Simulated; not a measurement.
NaF (rock salt, Fm-3m) at seven volumes, DFT-PBEsol with PAW potentials, scaled uniformly. One row is withheld.

```
V (Å³/atom)  P (GPa)  gap on the k-mesh (eV)
-----------  -------  ----------------------
11.282          5.70                    6.72
11.654          3.47                    6.53
12.025          1.59                    6.36
12.397          0.01                    6.20
12.769         -1.34                    6.05
13.141             ?                       ?
13.513         -3.43                    5.77
```

Q: Fit the shown pressures and predict the withheld one.

A: P = (3/2)B₀(x^(7/2) − x^(5/2))[1 + (3/4)(B′ − 4)(x − 1)] with x = (V₀/V)^(2/3). Least squares on the six rows gives V₀ = 12.398 Å³/atom, B₀ = 48.6 GPa, B′ = 4.61. At V = 13.141, x = 0.9619 and P = -2.47 GPa. The run itself gave -2.47 GPa.

Q: Do the same for the gap.

A: A parabola in y = ln(V/V₀) gives E_g = 6.20 + (-5.2)y + (3)y² eV; at y = 0.0582 that is 5.90 eV. The run gave 5.91 eV.

The cell was relaxed with PBEsol under the symmetry of its start; phonons on a q-mesh show no instability.

Potentials: the later of the program's two PAW sets.
